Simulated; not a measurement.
**N started at a second open point in β-Si3N4, 43 atoms, charge 0**

Computed with an electronic-structure code, DFT, r2SCAN, PAW, plane waves.

Input:

```yaml
crystal:
  lattice:
    - [7.624715, 0.000000, 0.000000]
    - [-3.812357, 6.603197, 0.000000]
    - [0.000000, 0.000000, 8.731299]
  atoms:
    - { symbol: Si, position: [0.178535, 0.777190, 0.079316] }
    - { symbol: Si, position: [0.159500, 0.765339, 0.417019] }
    - { symbol: Si, position: [0.178516, 0.777176, 0.754662] }
    - { symbol: Si, position: [0.233232, 0.405925, 0.083600] }
    - { symbol: Si, position: [0.234683, 0.402046, 0.416973] }
    - { symbol: Si, position: [0.233267, 0.405989, 0.750435] }
    - { symbol: Si, position: [0.589386, 0.820169, 0.082805] }
    - { symbol: Si, position: [0.579302, 0.818334, 0.416997] }
    - { symbol: Si, position: [0.589467, 0.820240, 0.751110] }
    - { symbol: Si, position: [0.822735, 0.221171, 0.247997] }
    - { symbol: Si, position: [0.822809, 0.221354, 0.585849] }
    - { symbol: Si, position: [0.827131, 0.229987, 0.916925] }
    - { symbol: Si, position: [0.772025, 0.594916, 0.253921], spin: 0.125 }
    - { symbol: Si, position: [0.772031, 0.594895, 0.579860], spin: 0.125 }
    - { symbol: Si, position: [0.768824, 0.597238, 0.916845] }
    - { symbol: Si, position: [0.405911, 0.171430, 0.249517] }
    - { symbol: Si, position: [0.405727, 0.171349, 0.584384] }
    - { symbol: Si, position: [0.415756, 0.182279, 0.916930] }
    - { symbol: N, position: [0.327974, 0.664809, 0.083483] }
    - { symbol: N, position: [0.317283, 0.659033, 0.417029] }
    - { symbol: N, position: [0.328027, 0.664871, 0.750421] }
    - { symbol: N, position: [0.667652, 0.329274, 0.239147], spin: 0.125 }
    - { symbol: N, position: [0.667424, 0.329185, 0.595142], spin: 0.125 }
    - { symbol: N, position: [0.675055, 0.338371, 0.916822] }
    - { symbol: N, position: [0.342262, 0.036058, 0.079670] }
    - { symbol: N, position: [0.336592, 0.030918, 0.416944] }
    - { symbol: N, position: [0.342120, 0.035998, 0.754254] }
    - { symbol: N, position: [0.971039, 0.294559, 0.084305] }
    - { symbol: N, position: [0.967158, 0.258159, 0.416922], spin: 0.125 }
    - { symbol: N, position: [0.971086, 0.294694, 0.749645] }
    - { symbol: N, position: [0.692966, 0.663600, 0.084372] }
    - { symbol: N, position: [0.683189, 0.661319, 0.416924] }
    - { symbol: N, position: [0.692930, 0.663622, 0.749504] }
    - { symbol: N, position: [0.659314, 0.961893, 0.249776] }
    - { symbol: N, position: [0.659502, 0.962057, 0.584103] }
    - { symbol: N, position: [0.668228, 0.967165, 0.916961] }
    - { symbol: N, position: [0.036647, 0.745400, 0.239117], spin: 0.125 }
    - { symbol: N, position: [0.036771, 0.745921, 0.594851], spin: 0.125 }
    - { symbol: N, position: [0.030550, 0.706724, 0.916944] }
    - { symbol: N, position: [0.302690, 0.329170, 0.249347] }
    - { symbol: N, position: [0.302569, 0.329114, 0.584549] }
    - { symbol: N, position: [0.303161, 0.331917, 0.916957] }
    - { symbol: N, position: [0.909558, 0.504613, 0.417499], spin: 0.125 }
  symmetry: { detect: false }
kpoints:
  mp_grid: { grid: [1, 1, 1], shift: [0.25, 0.25, 0.25] }
hamiltonian:
  xc: r2scan
magnetization:
  spin_polarized: true
scf:
  occupations: { method: fermi_dirac, width: 0.01 }
output:
  forces: true
  eigenvalues: true
  populations: true
  eigenstates: { kpoints: [[0.25, 0.25, 0.25]], e_range: [-6.0, 6.0], localisation: true }
```

Command:

```sh
dft run in.yaml --threads 4 --pin off --max-ram 42750MiB --runs-dir r --events-out ev --progress --plain --backend cuda --devices 0, --max-vram 37GiB
```

Output (machine lines and repeated set-up lines are left out; […] marks rows cut from tables):

```
Pseudopotentials: kind: paw
Functional definition: r2SCAN
  parameter k0 = 0.174
  parameter k1 = 0.065
  parameter a1 = 4.9479
  exchange = r2scan_x(k0 = k0, k1 = k1, a1 = a1)
  correlation = r2scan_c
Crystal: 43 atoms, lattice volume = 439.599 Å³
Basis set: ecut = 500 eV, 11095 PW (Γ), exchange–correlation on 240×240×256 points (64 copies of the dense FFT grid, shifted against one another)
Bands: 142, of which v1, the nominal top of the filled ones, is band 99 counted from 1 (98 counted from 0)
Symmetry: 1 space group operations
k-points: 1
Non-local potential: Si, projectors of the file, l = 0: 2, l = 1: 2, l = 2: 2
Non-local potential: N, projectors of the file, l = 0: 2, l = 1: 2, l = 2: 1
PAW form: soft (Blöchl's): semilocal exchange-correlation on the pseudo side does not see the compensation charge
PAW frozen core: Si, regenerated for the run's functional (the file was generated under x = pbe(κ = 0.804, μ = 0.2195149727645171), c = pbe(β = 0.06672455060314922))
PAW frozen core: N, regenerated for the run's functional (the file was generated under x = pbe(κ = 0.804, μ = 0.2195149727645171), c = pbe(β = 0.06672455060314922))
PAW one-centre angular grid: Si, 302 points (default); XC on 160 Gauss nodes
PAW one-centre angular grid: N, 302 points (default); XC on 160 Gauss nodes
Initial density: superposition of atomic densities (chi_scale 0.1, normalization cell, long waves kept (reshape's long-wave potential 0.12 eV rms))
Starting moments: Σ|m| = 1 μB on 8 of 43 sites
Initial wavefunctions: pseudopotential atomic-orbital guess
Functional: x = r2scan, c = r2scan; τ floored in thin density (d = 2e-4 eV/Å³)
SCF iter   1: F=—  HF=-21192.706888 eV  |F-HF|=—  |Δ(HF+E_count)|=         —  Δρ=7.63e-2 (↑7.58e-2 ↓7.63e-2)  dr2=1.06e2  dr2_τ=3.68e0  dr2_m=3.30e-1  M=1.000 μB ∫|m|=1.093 μB  β_m=0.30  ethr=3.10e-3  ⟨swp⟩=6.0  Hψ=1184  notcnv=0  defer=64
preconditioner: auto → Resta (q_TF=auto, 2.387 Å⁻¹)  ε∞=3.4  [insulator: Δε(μ)=0.217 eV  Ē_g=16.175 eV  σ=0.010 eV  W_gap=1.00  n_scr=108 (ndim 8)  ℏωp=24.9 eV  f_vac=0.008  D(μ)=0.00/eV (n_scr^D=0)  ε∞_Penn≈3.4]
spin=Collinear: Resta preconditioning applied to the charge; magnetization (m = ρ↑ − ρ↓) channel mixes plain (no charge-response kernel on spin).
SCF iter   2: F=—  HF=-21171.940113 eV  |F-HF|=—  |Δ(HF+E_count)|=    2.08e1  Δρ=4.12e-2 (↑4.12e-2 ↓4.07e-2)  dr2=2.93e1  dr2_τ=2.89e-1  dr2_m=1.34e-1  M=1.000 μB ∫|m|=1.110 μB  β_m=0.30  ethr=3.10e-3  ⟨swp⟩=3.0  Hψ=549  notcnv=0  defer=75  κ⁻¹=1.0e0(r=1)
SCF iter   3: F=—  HF=-21167.859248 eV  |F-HF|=—  |Δ(HF+E_count)|=    4.08e0  Δρ=2.20e-2 (↑2.20e-2 ↓1.91e-2)  dr2=4.10e0  dr2_τ=1.93e-1  dr2_m=1.24e-1  M=1.000 μB ∫|m|=1.111 μB  β_m=0.30  ethr=3.10e-3  ⟨swp⟩=3.0  Hψ=544  notcnv=0  defer=72  κ⁻¹=1.7e-2(r=2)
SCF iter   4: F=—  HF=-21168.703070 eV  |F-HF|=—  |Δ(HF+E_count)|=   8.44e-1  Δρ=1.47e-2 (↑1.47e-2 ↓1.29e-2)  dr2=2.25e0  dr2_τ=5.60e-2  dr2_m=8.44e-2  M=1.000 μB ∫|m|=1.177 μB  β_m=0.30  ethr=2.08e-3  ⟨swp⟩=3.0  Hψ=332  notcnv=0  defer=72  κ⁻¹=1.7e-2(r=3)
SCF iter   5: F=—  HF=-21168.872224 eV  |F-HF|=—  |Δ(HF+E_count)|=   1.69e-1  Δρ=1.01e-2 (↑1.01e-2 ↓8.31e-3)  dr2=1.09e0  dr2_τ=7.63e-3  dr2_m=5.48e-2  M=1.000 μB ∫|m|=1.209 μB  β_m=0.30  ethr=1.14e-3  ⟨swp⟩=2.0  Hψ=343  notcnv=0  defer=72  κ⁻¹=1.8e-3(r=4)
SCF iter   6: F=—  HF=-21168.851212 eV  |F-HF|=—  |Δ(HF+E_count)|=   2.10e-2  Δρ=4.41e-3 (↑4.41e-3 ↓2.93e-3)  dr2=6.47e-2  dr2_τ=6.63e-3  dr2_m=2.85e-2  M=1.000 μB ∫|m|=1.215 μB  β_m=0.30  ethr=5.53e-4  ⟨swp⟩=3.0  Hψ=271  notcnv=0  defer=72  κ⁻¹=3.5e-4(r=5)
SCF iter   7: F=—  HF=-21168.881384 eV  |F-HF|=—  |Δ(HF+E_count)|=   3.02e-2  Δρ=3.95e-3 (↑3.95e-3 ↓2.14e-3)  dr2=5.70e-2  dr2_τ=8.75e-4  dr2_m=2.43e-2  M=1.000 μB ∫|m|=1.288 μB  β_m=1.20  ethr=3.28e-5  ⟨swp⟩=2.5  Hψ=493  notcnv=0  defer=72
Mixer restart at iter 7: flushing history
spin-set hold released at iteration 7 (site moments contracting): the magnetisation degrees of freedom join the quasi-Newton model from the next iteration; the mixer history was flushed
SCF iter   8: F=—  HF=-21168.909225 eV  |F-HF|=—  |Δ(HF+E_count)|=   2.78e-2  Δρ=2.36e-3 (↑2.09e-3 ↓2.36e-3)  dr2=1.38e-2  dr2_τ=1.20e-3  dr2_m=1.46e-2  M=1.000 μB ∫|m|=1.532 μB  β_m=1.20  ethr=2.89e-5  ⟨swp⟩=3.0  Hψ=433  notcnv=0  defer=72  κ⁻¹=1.0e0(r=1)
SCF iter   9: F=—  HF=-21168.950787 eV  |F-HF|=—  |Δ(HF+E_count)|=   4.16e-2  Δρ=2.91e-3 (↑2.30e-3 ↓2.91e-3)  dr2=1.08e-2  dr2_τ=1.23e-3  dr2_m=2.26e-2  M=1.000 μB ∫|m|=1.856 μB  β_m=1.20  ethr=7.00e-6  ⟨swp⟩=3.0  Hψ=440  notcnv=0  defer=72  κ⁻¹=1.0e0(r=1)
SCF iter  10: F=—  HF=-21169.006199 eV  |F-HF|=—  |Δ(HF+E_count)|=   5.54e-2  Δρ=3.23e-3 (↑3.23e-3 ↓3.23e-3)  dr2=7.16e-2  dr2_τ=3.30e-3  dr2_m=3.27e-3  M=1.000 μB ∫|m|=2.330 μB  β_m=1.20  ethr=5.48e-6  ⟨swp⟩=4.0  Hψ=776  notcnv=0  defer=72
Mixer restart at iter 10: flushing history
SCF iter  11: F=—  HF=-21169.042117 eV  |F-HF|=—  |Δ(HF+E_count)|=   3.59e-2  Δρ=2.46e-3 (↑2.46e-3 ↓2.27e-3)  dr2=3.50e-2  dr2_τ=4.68e-4  dr2_m=6.75e-4  M=1.000 μB ∫|m|=2.367 μB  β_m=1.20  ethr=5.48e-6  ⟨swp⟩=3.0  Hψ=543  notcnv=0  defer=72  κ⁻¹=1.0e0(r=1)
SCF iter  12: F=—  HF=-21169.074919 eV  |F-HF|=—  |Δ(HF+E_count)|=   3.28e-2  Δρ=1.42e-3 (↑1.42e-3 ↓1.27e-3)  dr2=1.13e-2  dr2_τ=9.32e-5  dr2_m=1.73e-4  M=1.000 μB ∫|m|=2.392 μB  β_m=1.20  ethr=5.48e-6  ⟨swp⟩=3.0  Hψ=439  notcnv=0  defer=72  κ⁻¹=1.8e-1(r=2)
SCF iter  13: F=—  HF=-21169.088745 eV  |F-HF|=—  |Δ(HF+E_count)|=   1.38e-2  Δρ=4.17e-4 (↑4.17e-4 ↓3.80e-4)  dr2=1.29e-3  dr2_τ=1.56e-5  dr2_m=5.10e-5  M=1.000 μB ∫|m|=2.405 μB  β_m=1.20  ethr=5.48e-6  ⟨swp⟩=3.0  Hψ=427  notcnv=0  defer=72  κ⁻¹=4.0e-2(r=3)
SCF iter  14: F=—  HF=-21169.089244 eV  |F-HF|=—  |Δ(HF+E_count)|=   5.00e-4  Δρ=1.89e-4 (↑1.89e-4 ↓1.66e-4)  dr2=2.79e-4  dr2_τ=3.28e-6  dr2_m=8.79e-6  M=1.000 μB ∫|m|=2.404 μB  β_m=1.20  ethr=6.55e-7  ⟨swp⟩=2.0  Hψ=412  notcnv=0  defer=72  κ⁻¹=9.0e-3(r=4)
SCF iter  15: F=—  HF=-21169.091120 eV  |F-HF|=—  |Δ(HF+E_count)|=   1.88e-3  Δρ=1.31e-4 (↑1.31e-4 ↓1.00e-4)  dr2=1.04e-4  dr2_τ=9.78e-7  dr2_m=4.31e-6  M=1.000 μB ∫|m|=2.403 μB  β_m=1.20  ethr=1.42e-7  ⟨swp⟩=2.0  Hψ=412  notcnv=0  defer=72  κ⁻¹=1.1e-3(r=5)
SCF iter  16: F=—  HF=-21169.091309 eV  |F-HF|=—  |Δ(HF+E_count)|=   1.89e-4  Δρ=8.15e-5 (↑8.15e-5 ↓5.36e-5)  dr2=3.49e-5  dr2_τ=4.06e-7  dr2_m=3.32e-6  M=1.000 μB ∫|m|=2.402 μB  β_m=1.20  ethr=5.28e-8  ⟨swp⟩=2.0  Hψ=412  notcnv=0  defer=72  κ⁻¹=5.7e-4(r=6)
SCF iter  17: F=—  HF=-21169.091299 eV  |F-HF|=—  |Δ(HF+E_count)|=   9.49e-6  Δρ=3.94e-5 (↑3.94e-5 ↓2.70e-5)  dr2=8.30e-6  dr2_τ=8.50e-8  dr2_m=1.55e-6  M=1.000 μB ∫|m|=2.403 μB  β_m=1.20  ethr=1.77e-8  ⟨swp⟩=3.0  Hψ=414  notcnv=0  defer=72  κ⁻¹=7.1e-5(r=7)
SCF iter  18: F=—  HF=-21169.091316 eV  |F-HF|=—  |Δ(HF+E_count)|=   1.66e-5  Δρ=1.89e-5 (↑1.89e-5 ↓1.32e-5)  dr2=2.14e-6  dr2_τ=2.78e-8  dr2_m=2.90e-7  M=1.000 μB ∫|m|=2.403 μB  β_m=1.20  ethr=4.21e-9  ⟨swp⟩=3.0  Hψ=432  notcnv=0  defer=72  κ⁻¹=2.1e-5(r=8)
SCF iter  19: F=—  HF=-21169.091319 eV  |F-HF|=—  |Δ(HF+E_count)|=   2.85e-6  Δρ=9.60e-6 (↑9.60e-6 ↓7.92e-6)  dr2=5.29e-7  dr2_τ=7.37e-9  dr2_m=3.71e-8  M=1.000 μB ∫|m|=2.403 μB  β_m=1.20  ethr=1.08e-9  ⟨swp⟩=3.0  Hψ=432  notcnv=0  defer=72  κ⁻¹=1.1e-5(r=8)
SCF iter  20: F=—  HF=-21169.091320 eV  |F-HF|=—  |Δ(HF+E_count)|=   7.65e-7  Δρ=5.26e-6 (↑4.85e-6 ↓5.26e-6)  dr2=2.05e-7  dr2_τ=2.58e-9  dr2_m=6.00e-9  M=1.000 μB ∫|m|=2.403 μB  β_m=1.20  ethr=2.69e-10  ⟨swp⟩=3.0  Hψ=411  notcnv=0  defer=72  κ⁻¹=1.2e-5(r=8)
SCF iter  21: F=-21169.091320 eV  HF=-21169.091320 eV  |F-HF|=4.97e-8  |Δ(HF+E_count)|=   2.95e-7  Δρ=2.12e-6 (↑2.06e-6 ↓2.12e-6)  dr2=4.47e-8  dr2_τ=6.89e-10  dr2_m=1.32e-9  M=1.000 μB ∫|m|=2.403 μB  ethr=5.08e-11  ⟨swp⟩=17.0  Hψ=1927  notcnv=0
SCF 1 converged in 21 iterations: F = -21169.091320 eV  dr2 = 4.47e-8
  greatest PAW one-centre occupation: 0.853 electrons in one spin orbital (limit 2), on the N atom at site 42 (counted from 0), in its partial waves of l = 0
at 1 of the mixer's solves, the last at iteration 9, it left a direction of its history that read negative out of its fit and stepped the other way along it
this state was not tested for a lower state beside it, because the mixer in use, unlike msr1, does not test its closes by its own steps (another_mixer; see scf.mixing.algorithm and scf.lower_state_search)
NSCF: frozen V_eff on 1 k-points
SCF converged after 21 iterations
Magnetization: 1.0000 μB (99.0000 up, 98.0000 down)
Absolute magnetization: 2.4161 μB (∫|ρ↑−ρ↓|, with the PAW one-centre terms)
Spin contamination: 0.7298 ħ² per cell (⟨S²⟩ above its minimum at these occupations)
Per-site moments (μB) at R_I (Å): [(0.001540183702587121, 0.7041210503964661), (0.004784418912435215, 0.7238713658113348), (0.0014843633611769204, 0.7041932736692731), (-0.0001288754992777492, 0.7135490285738584), (-6.084913589086074e-5, 0.7147136729290902), (-0.00013660991162509306, 0.7135343845925833), (-6.4131729369931715e-6, 0.713503967004148), (-0.002277259769690459, 0.7155442227260976), (4.5
Free energy (F): -21169.091320 eV
Harris-Foulkes:  -21169.091320 eV  (|F-HF|=4.97e-8)
Internal energy: -21169.091320 eV  (E = F + TS)
E sigma→0 (E₀):  -21169.091320 eV
Fermi energy:    8.899963 eV
--- Per-component energies (eV) ---
  E_band       = 115.390780
  E_kinetic    = 4206.077195
  E_local      = -6590.376618  (includes V_loc(G=0)·N_el)
  E_nonlocal   = 1544.967475
  E_hartree    = 2217.278489
  E_xc         = -2470.976337
  E_vxc        = -3092.872136  (∫ρ·V_xc dr)
  E_paw        = -12586.729812  (= ΣΔE_a)
  E_vpaw       = -554.046793  (= ΣTr[D̂ρ^β])
  E_aug_tail   = 0.000543  (compensation charges beyond the density's cutoff)
  E_vtau       = 167.080559  (kinetic-family band-sum trace: ∫τ·v_τ [+ j·A + Jᵃ·Aᵃ] dr)
  E_ewald      = -7487.217346
  E_core_change = -2.114908  (= ΣΔE_core)
  E_smearing   = -0.000000  (= −TS)
  E_closure    = 0.000000  (closes the sum)
  Σ components = -21169.091320   (vs F -21169.091320, Δ=0.00e0)
--- Forces (eV/Å), atoms counted from 1 ---
  atom   1  Si     0.08570379     0.09057371    -0.06203322
  atom   2  Si     0.47487288    -0.14342742    -0.00723527
  atom   3  Si     0.09836794     0.09586717     0.06667015
  atom   4  Si    -0.04453425    -0.00916778    -0.06395071
  atom   5  Si     0.35204845     0.26716574    -0.00178399
  atom   6  Si    -0.04142638    -0.01257067     0.05324755
  atom   7  Si     0.09022549    -0.03485218     0.01822979
  atom   8  Si     0.11169037    -0.14678135    -0.00777091
  atom   9  Si     0.08210028    -0.02747119    -0.01780312
  atom  10  Si    -0.33410686    -0.21868665    -0.41157547
  atom  11  Si    -0.33125678    -0.21123416     0.40311714
  atom  12  Si    -0.12833987    -0.06126948     0.00654669
  atom  13  Si    -0.06853943    -0.14907765     0.13462723
  atom  14  Si    -0.07434131    -0.15618298    -0.13196782
  atom  15  Si     0.00627882    -0.07424062     0.01446112
  atom  16  Si     0.16575864     0.09444167    -0.00066176
  atom  17  Si     0.16343180     0.09192966     0.00206500
  atom  18  Si     0.02320630     0.04320846    -0.00346054
  atom  19  N     -0.01066344    -0.02301088     0.00303461
  atom  20  N      0.07938374    -0.02572171    -0.00077302
  atom  21  N     -0.01043097    -0.01824612    -0.00126269
  atom  22  N     -0.01352477    -0.26591211    -0.02323222
  atom  23  N     -0.01447709    -0.25412050     0.01826204
  atom  24  N     -0.02056464    -0.01040905     0.00746462
  atom  25  N     -0.11456836    -0.07168876     0.03036654
  atom  26  N     -0.06485623     0.04338784     0.00197566
  atom  27  N     -0.11288494    -0.07348880    -0.01919234
  atom  28  N      0.00915612    -0.01101571     0.08116184
  atom  29  N     -0.71833441     0.43723976    -0.00310731
  atom  30  N      0.00795533    -0.01123455    -0.08407059
  atom  31  N      0.01766821     0.03364725    -0.06374214
  atom  32  N      0.03270942     0.13066852     0.00607111
  atom  33  N      0.01951533     0.03446587     0.04930908
  atom  34  N      0.07042956     0.03783965     0.02342213
  atom  35  N      0.06678476     0.02483103    -0.01650995
  atom  36  N      0.02160587    -0.03683406    -0.00427299
  atom  37  N     -0.20070407    -0.14858189     0.33838658
  atom  38  N     -0.21552050    -0.16860202    -0.36796607
  atom  39  N      0.05772163     0.04306275     0.00102952
  atom  40  N     -0.15225464    -0.01609971     0.06933349
  atom  41  N     -0.14871651    -0.01516292    -0.06595234
  atom  42  N     -0.06132741     0.00752630     0.00481139
  atom  43  N      0.84483772     0.91920267     0.02520988
  max |Σ_I F_I| component: 4.79e-4 eV/Å
--- Band table (eV) ---
  k-point 0 ↑: bands = ["-10.8514", "-10.2746", "-9.9572", "-9.8465", "-9.5616", "-9.3101", "-8.9715", "-8.8616", "-8.6028", "-8.4662", "-8.3684", "-8.3009", "-7.9644", "-7.9212", "-7.7251", "-7.6590", "-7.5332", "-7.4483", "-7.4379", "-7.3605", "-7.3115", "-7.2332", "-7.1675", "-7.0964", "-5.9575", "-1.5813", "-1.2038", "-1.1516", "-1.0150", "-0.6794", "-0.6116", "-0.4638", "-0.3140", "-0.2103",  …
  k-point 0 ↓: bands = ["-10.7335", "-10.2092", "-9.9815", "-9.8209", "-9.5124", "-9.3239", "-8.9274", "-8.8298", "-8.5900", "-8.4556", "-8.3526", "-8.2464", "-7.9685", "-7.8999", "-7.7283", "-7.6187", "-7.5104", "-7.4257", "-7.3705", "-7.2841", "-7.2262", "-7.1398", "-7.1277", "-7.0751", "-5.3084", "-1.5652", "-1.1758", "-1.1335", "-0.9602", "-0.6470", "-0.5674", "-0.4462", "-0.3047", "-0.1982",  …
--- Löwdin populations: 43 sites ---
  site symbol       q [e]    m [muB]
     0     Si      2.4938     0.0004
     1     Si      2.5307    -0.0110
     2     Si      2.4936     0.0003
     3     Si      2.4938    -0.0005
     4     Si      2.4981     0.0033
     5     Si      2.4937    -0.0007
     6     Si      2.4940    -0.0004
     7     Si      2.4975    -0.0034
     8     Si      2.4937    -0.0002
     9     Si      2.4980     0.0051
    10     Si      2.4978     0.0049
    11     Si      2.4941    -0.0003
    12     Si      2.5101    -0.0184
    13     Si      2.5103    -0.0185
    14     Si      2.4959    -0.0006
    15     Si      2.4938     0.0057
    16     Si      2.4940     0.0054
    17     Si      2.4809    -0.0007
    18      N      6.0190     0.0010
    19      N      5.9999    -0.0028
    20      N      6.0189     0.0001
    21      N      5.9448     0.1863
    22      N      5.9427     0.1897
    23      N      6.0139     0.0248
    24      N      6.0122     0.0304
    25      N      6.0065    -0.0009
    26      N      6.0122     0.0300
    27      N      6.0063     0.0009
    28      N      5.8030    -0.3752
    29      N      6.0063     0.0009
    30      N      6.0074    -0.0006
    31      N      5.9949    -0.0349
    32      N      6.0078    -0.0015
    33      N      6.0094    -0.0070
    34      N      6.0092    -0.0072
    35      N      6.0089    -0.0000
    36      N      5.9254     0.1988
    37      N      5.9234     0.1991
    38      N      6.0137     0.0092
    39      N      6.0062    -0.0049
    40      N      6.0062    -0.0042
    41      N      6.0112    -0.0000
    42      N      5.4947     0.5945
  spilling = 0.014375 (of n_electrons = 197.000000)
```

Total energies depend on the potentials used, so only differences within one code and one set of settings carry meaning.

The atoms are those of an earlier PBEsol relaxation. One k point and one spin start were run, so the state needn't be the lowest, and an added charge can sit in a band of the host.

Time: 5.8 s of wall time on one NVIDIA H100 with 4 processor threads, on a host shared with other runs; peak host memory 2 GiB.
